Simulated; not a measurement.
Stress against strain in BiTe

```
CELL_PARAMETERS angstrom
0.00000 3.23500 3.23500
3.23500 0.00000 3.23500
3.23500 3.23500 0.00000
ATOMIC_POSITIONS crystal
Bi 0.00000 0.00000 0.00000
Te 0.50000 0.50000 0.50000
```

Atom numbers follow the list: Bi1, Te2.

The cell comes from COD entry 9008604, which wasn't checked; take it as a given geometry.

No spin–orbit coupling, which matters for the heavy atoms here.

Theory: DFT, LDA, all-electron LAPW, scalar-relativistic.

Sampling and basis: a Γ-centred 10×10×10 k mesh, Fermi–Dirac smearing of 0.08 eV, basis error target 0.5 meV/atom, no spin polarisation.

The strain is applied along the Cartesian axes of the cell as listed (the other components stay zero). Fractional coordinates are held (clamped ions).

σ is the change of stress from the unstrained cell, whose pressure is -2.77 GPa (positive in compression); in σ tension is positive, so slopes are stress–strain coefficients at that pressure. In a metal the k mesh adds noise.

Only quantities that a quadratic follows smoothly over the whole series are listed; rougher ones are left out.

| εzz | σzz (GPa) | σxx (GPa) |
| --- | --- | --- |
| -0.0200 | -2.03 | -0.43 |
| 0.0000 | 0.00 | 0.00 |
| 0.0100 | 0.83 | 0.21 |
| 0.0200 | 1.60 | 0.40 |

(1) Fit the series and read off the stiffness at zero strain.

(2) One run, at εzz = -0.0100, is withheld. Predict its row.

Answers

(1) Least-squares fits y = p0 + p1 x + p2 x² to the rows give σzz (GPa): p1 = 90.6, p2 = -520; σxx (GPa): p1 = 20.8, p2 = -43. So C11 = 91 GPa and C12 = 21 GPa, which gives B = (C11 + 2 C12)/3 = 44 GPa.

(2) The fits give -0.97, -0.21; the run gave -0.94, -0.22.

Time and hardware: 5 timed runs behind this (inputs of 2 atoms) needed 16 to 35 s of wall time each (median 31 s), on one thread of Intel Xeon 6975P-C (Granite Rapids) or Intel Xeon Platinum 8488C (Sapphire Rapids). Launch command: `dft run input.yaml --threads 1 --pin off --max-ram 3072MiB --backend cpu --events-out ev --progress --plain --runs-dir out`. The hosts were shared with other jobs. The program was a development build.
